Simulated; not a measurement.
Level of theory: DFT PBE+D3(BJ), scalar-relativistic, plane waves, PAW. Settings: cutoff 420 eV, Γ-centred meshes spaced at most about 0.3 Å⁻¹, and about 0.25 Å⁻¹ or finer for metals (2π included), Gaussian smearing. No spin polarisation.

Formation energies are uncorrected and refer to the elements' standard structures at the same level. The references include grey tin.

Temperature and zero-point effects are left out. Spin–orbit coupling, which can matter for Te, is left out. Kohn–Sham gaps at this level usually fall short of measured ones. The missing spin–orbit coupling can work the other way here. The zero gap of SnTe2 P6_3mc may come from the functional, which often closes small gaps.

The competitors are the elements and 1 reference phase of this chemical system (from databases or known types: SnTe), relaxed at the same level; other known phases may be missing.

**Question.** Propose a crystal containing Sn and Te that lies within 0.1 eV/atom of the hull of database phases or under it, and is metallic.

**Answer.** SnTe2, space group P6_3mc (No. 186), at -0.138 eV/atom against the elements, with no gap on its mesh. Around Sn lie 6 Te at 2.99–3.02 Å; around Te on its first site lie 3 Sn at 2.99 Å and 3 Te at 3.44 Å; around Te on its second site lie 3 Sn at 3.02 Å and 3 Te at 3.44 Å.

```cif
data_structure
_symmetry_space_group_name_H-M 'P6_3mc'
_symmetry_Int_Tables_number 186
_cell_length_a 4.1911
_cell_length_b 4.1911
_cell_length_c 12.0159
_cell_angle_alpha 90.000
_cell_angle_beta 90.000
_cell_angle_gamma 120.000
_cell_volume 182.79
loop_
_atom_site_label
_atom_site_type_symbol
_atom_site_symmetry_multiplicity
_atom_site_Wyckoff_symbol
_atom_site_fract_x
_atom_site_fract_y
_atom_site_fract_z
_atom_site_occupancy
Sn1 Sn 2 b 0.33333 0.66667 0.12021 1
Te1 Te 2 b 0.66667 0.33333 0.97432 1
Te2 Te 2 a 0.00000 0.00000 0.27126 1
```

The lowest competing mixture:

```json
{"phase": "Te", "space group": "-", "source": "element", "share of atoms": "0.3333", "ΔE_f (eV/atom)": "0.000"}
{"phase": "SnTe", "space group": "Fm-3m (No. 225)", "source": "Materials Project", "share of atoms": "0.6667", "ΔE_f (eV/atom)": "-0.315"}
```

The candidate lies 72 meV/atom above it. The candidate matches no cell in the subsets of the Crystallography Open Database and the Materials Project at hand. It is metastable at best. Whether it is a true minimum wasn't tested by phonons. The answer needn't be unique; the calculation gave this one.
